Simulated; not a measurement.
ZrO2 in space group P4_2/nmc (No. 137; Zr on 2a, O on 4d), PBEsol in a plane-wave PAW code. The conduction-band minimum lies at Γ, with 1 equivalent valley. Second derivatives d²E/dk² of the lowest band at one valley (eV·Å²), along Cartesian directions:

```json
[
 {"direction": "[100]", "d²E/dk²": "13.29"},
 {"direction": "[010]", "d²E/dk²": "13.29"},
 {"direction": "[001]", "d²E/dk²": "3.574"},
 {"direction": "[110]", "d²E/dk²": "13.28"},
 {"direction": "[101]", "d²E/dk²": "8.432"},
 {"direction": "[011]", "d²E/dk²": "8.432"}
]
```

Problem. Find the principal effective masses, the density-of-states mass and the conductivity mass.

Solution. Off-diagonal terms follow from H_xy = H[110] − (H_xx + H_yy)/2, and m*/mₑ = 7.620 eV·Å² over each eigenvalue: 0.57, 0.57, 2.1. One valley's DOS mass (m₁m₂m₃)^(1/3) = 0.89, conductivity mass 3/(Σ 1/mᵢ) = 0.76 mₑ.

Problem. What effective density of states Nc follows at 300 K for parabolic valleys?

Solution. Nc = 2.509e19 × 1 × (0.89)^(3/2) ≈ 2.1e19 cm⁻³.

This is a known high-temperature phase of the composition, computed here at zero pressure and temperature. Symmetry was held in the PBEsol relaxation; whether a distortion lowers the energy is not shown. No spin polarisation was allowed. Scalar-relativistic: spin–orbit coupling is off unless named, which matters more the heavier the elements.

Potentials: the earlier of the program's two PAW sets. The files were generated under PBE; for other functionals the program regenerates the frozen cores, and for LDA and PBEsol the local potential too.

Edges and masses are those of Kohn–Sham bands, whose gap is no quasiparticle gap.
